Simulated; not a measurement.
Input:

Input:
```yaml
crystal:
  lattice:
    - [3.0707285624, 0.0, 0.0]
    - [-1.5353642812, 2.6593289432, 0.0]
    - [0.0, 0.0, 12.3359515659]
  atoms:
    - { symbol: Si, position: [0.6666666667, 0.3333333333, 0.25] }
    - { symbol: Si, position: [0.3333333333, 0.6666666667, 0.75] }
    - { symbol: Mo, position: [0.6666666667, 0.3333333333, 0.9068943958] }
    - { symbol: Mo, position: [0.3333333333, 0.6666666667, 0.0931056042] }
    - { symbol: Mo, position: [0.3333333333, 0.6666666667, 0.4068943958] }
    - { symbol: Mo, position: [0.6666666667, 0.3333333333, 0.5931056042] }
    - { symbol: C, position: [0.0, 0.0, 0.0] }
    - { symbol: C, position: [0.0, 0.0, 0.5] }
kpoints:
  mp_grid: { grid: [15, 15, 4] }
  band_path:
    path:
      - [[0.0, 0.0, 0.0], [0.5, 0.0, 0.0], [0.3333333333, 0.3333333333, 0.0], [0.0, 0.0, 0.0], [0.0, 0.0, 0.5], [0.5, 0.0, 0.5], [0.3333333333, 0.3333333333, 0.5], [0.0, 0.0, 0.5]]  # Γ-M-K-Γ-A-L-H-A
      - [[0.5, 0.0, 0.5], [0.5, 0.0, 0.0]]  # L-M
      - [[0.3333333333, 0.3333333333, 0.5], [0.3333333333, 0.3333333333, 0.0]]  # H-K
    npoints: 12
basis: { xc_grid: 2 }
hamiltonian:
  xc: pbesol
  pseudopotentials: { paw: { folder: ./paw }, kind: paw }
scf:
  n_extra_bands: 16
  convergence: { dr2_threshold: 0.0000000001 }
  occupations: { method: gaussian, width: 0.05 }
checkpoint: { write: metal.run }
output:
  forces: true
  stress: true
  eigenvalues: true
  cutoff_correction: 700 eV
  dos:
    e_range: [-15.0, 12.0]
    de: 0.05
    nscf_kmesh: { grid: [23, 23, 5] }
    projected: { site_lists: { cell: [C, Mo, Si] } }
```

Output (shortened):

```
Pseudopotential: Si, paw, valence charge 4
Pseudopotential: Mo, paw, valence charge 14
Pseudopotential: C, paw, valence charge 4
Functional definition: PBEsol
Crystal: 8 atoms, lattice volume = 100.736 Å³
Basis set: ecut = 420 eV, 1973 PW (Γ), exchange–correlation on 48×48×180 points (8 copies of the dense FFT grid, shifted against one another)
Bands: 52, of which v1, the nominal top of the filled ones, is band 36 counted from 1 (35 counted from 0)
Symmetry: 24 space group operations
Space group: P63/mmc (ITA 194), of the structure as read, at distance tolerance 4.7e-5 Å
k-points: 81 of 900
SCF iter   1: F=—  HF=-21335.558320 eV  |F-HF|=—  |Δ(HF+E_count)|=         —  Δρ=1.43e-1  dr2=3.17e1  ethr=3.10e-3  ⟨swp⟩=5.9  Hψ=17559  notcnv=0  defer=27
preconditioner: auto → Kerker (q_TF=auto, 2.580 Å⁻¹)
SCF iter   2: F=—  HF=-21330.172477 eV  |F-HF|=—  |Δ(HF+E_count)|=    5.39e0  Δρ=7.87e-2  dr2=9.55e0  ethr=3.10e-3  ⟨swp⟩=2.6  Hψ=7465  notcnv=0  defer=719
SCF iter   3: F=—  HF=-21327.993055 eV  |F-HF|=—  |Δ(HF+E_count)|=    2.18e0  Δρ=9.73e-3  dr2=4.96e-2  ethr=3.10e-3  ⟨swp⟩=3.3  Hψ=7325  notcnv=0  defer=706
SCF iter   4: F=—  HF=-21327.989277 eV  |F-HF|=—  |Δ(HF+E_count)|=   3.78e-3  Δρ=2.40e-3  dr2=9.90e-3  ethr=6.89e-5  ⟨swp⟩=2.3  Hψ=7971  notcnv=0  defer=730
SCF iter   5: F=—  HF=-21327.987398 eV  |F-HF|=—  |Δ(HF+E_count)|=   1.88e-3  Δρ=4.19e-4  dr2=4.11e-4  ethr=1.38e-5  ⟨swp⟩=2.0  Hψ=4682  notcnv=0  defer=730
SCF iter   6: F=—  HF=-21327.987338 eV  |F-HF|=—  |Δ(HF+E_count)|=   6.01e-5  Δρ=8.57e-5  dr2=1.51e-5  ethr=5.70e-7  ⟨swp⟩=2.0  Hψ=4293  notcnv=0  defer=730
SCF iter   7: F=—  HF=-21327.987344 eV  |F-HF|=—  |Δ(HF+E_count)|=   6.15e-6  Δρ=2.34e-5  dr2=9.08e-7  ethr=2.09e-8  ⟨swp⟩=2.0  Hψ=4827  notcnv=0  defer=730
SCF iter   8: F=—  HF=-21327.987344 eV  |F-HF|=—  |Δ(HF+E_count)|=   7.26e-7  Δρ=2.74e-6  dr2=8.03e-9  ethr=1.26e-9  ⟨swp⟩=2.0  Hψ=5241  notcnv=0  defer=730
SCF iter  10: F=-21327.987344 eV  HF=-21327.987344 eV  |F-HF|=7.28e-12  |Δ(HF+E_count)|=  1.89e-10  Δρ=1.63e-7  dr2=2.89e-11  ethr=1.00e-12  ⟨swp⟩=11.2  Hψ=19232  notcnv=0
SCF 1 converged in 10 iterations: F = -21327.987344 eV  dr2 = 2.89e-11
NSCF: frozen V_eff on 111 k-points
NSCF: frozen V_eff on 168 k-points
SCF converged after 10 iterations
Free energy (F): -21327.987344 eV
Harris-Foulkes:  -21327.987344 eV  (|F-HF|=7.28e-12)
Internal energy: -21327.982827 eV  (E = F + TS)
E sigma→0 (E₀):  -21327.985085 eV
Entropy (-TS):   -0.004517 eV (-0.565 meV/atom)
Estimated correction to a cutoff of 700 eV: -0.007505 eV
Fermi energy:    17.937700 eV
--- Per-component energies (eV) ---
  E_band       = -262.230017
  E_kinetic    = 1953.645719
  E_local      = -4811.176899  (includes V_loc(G=0)·N_el)
  E_nonlocal   = 694.015215
  E_hartree    = 1829.101801
  E_xc         = -911.722464
  E_vxc        = -1095.553473  (∫ρ·V_xc dr)
  E_paw        = -13804.461982  (= ΣΔE_a)
  E_vpaw       = -661.364448  (= ΣTr[D̂ρ^β])
  E_aug_tail   = 0.000299  (compensation charges beyond the density's cutoff)
  E_ewald      = -6278.327038
  E_core_change = 0.942522  (= ΣΔE_core)
  E_smearing   = -0.004517  (= −TS)
  E_closure    =  0.000000  (closes the sum)
  Σ components = -21327.987344   (vs F -21327.987344, Δ=0.00e0)
  [band-id]    e_kinetic+e_local+e_nonlocal+2·e_hartree+e_vxc+e_vpaw+e_augmentation_tail = -262.229984   (vs E_band -262.230017, Δ=3.31e-5)
--- Forces (eV/Å), atoms counted from 1 ---
  atom   1  Si     0.00000000     0.00000000     0.00000000
  atom   2  Si     0.00000000     0.00000000     0.00000000
  atom   3  Mo     0.00000000     0.00000000     0.00010021
  atom   4  Mo     0.00000000     0.00000000    -0.00010021
  atom   5  Mo     0.00000000     0.00000000     0.00010021
  atom   6  Mo     0.00000000     0.00000000    -0.00010021
  atom   7  C      0.00000000     0.00000000     0.00000000
  atom   8  C      0.00000000     0.00000000     0.00000000
  max |Σ_I F_I| component: 2.78e-17 eV/Å
--- Stress (GPa, compression-positive) ---
        0.002495       0.000000       0.000000
        0.000000       0.002495       0.000000
        0.000000       0.000000      -0.003250
  P = ⅓ Tr σ = 0.0006 GPa (0.006 kbar)
--- Band table (eV; the first three rows and the last of 81) ---
  k-point 0: bands = ["-43.5474", "-43.5467", "-43.4533", "-43.4526", "-18.0536", "-18.0323", "-17.4695", "-17.4482", "-17.4482", "-17.4472", "-17.4472", "-17.4460", "-17.3697", "-17.3697", "-17.3687", "-17.3687", "4.5862", "4.9482", "6.8935", "7.8135", …
  k-point 1: bands = ["-43.5473", "-43.5468", "-43.4532", "-43.4527", "-18.0506", "-18.0356", "-17.4660", "-17.4493", "-17.4481", "-17.4481", "-17.4474", "-17.4474", "-17.3696", "-17.3696", "-17.3688", "-17.3688", "4.6298", "4.8824", "7.0232", "7.6626", …
  k-point 2: bands = ["-43.5471", "-43.5471", "-43.4530", "-43.4530", "-18.0432", "-18.0432", "-17.4575", "-17.4575", "-17.4477", "-17.4477", "-17.4477", "-17.4477", "-17.3692", "-17.3692", "-17.3692", "-17.3692", "4.7456", "4.7456", "7.3335", "7.3335", …
  k-point 80: bands = ["-43.4311", "-43.4311", "-43.4305", "-43.4305", "-17.9248", "-17.9248", "-17.9030", "-17.9030", "-17.8993", "-17.8993", "-17.6863", "-17.6863", "-17.5175", "-17.5175", "-17.5073", "-17.5073", "6.0068", "6.0068", "10.6369", "10.6369", …
```

Cost: around 120 core-seconds (rough) on shared cores.

Space group P6_3/mmc. The start of the workflow was typed in or built on a structure type; neither database checked (COD, Materials Project) lists it. Its standing as an ambient phase is unchecked. The cell was relaxed with PBEsol under the symmetry of its start; whether a distortion lowers the energy is not shown. No spin polarisation was allowed. Spin–orbit coupling is left out wherever it is not named.

Potentials: the earlier of the program's two PAW sets. The files were generated under PBE; for other functionals the program regenerates the frozen cores, and for LDA and PBEsol the local potential too.

The program is a plane-wave DFT code.
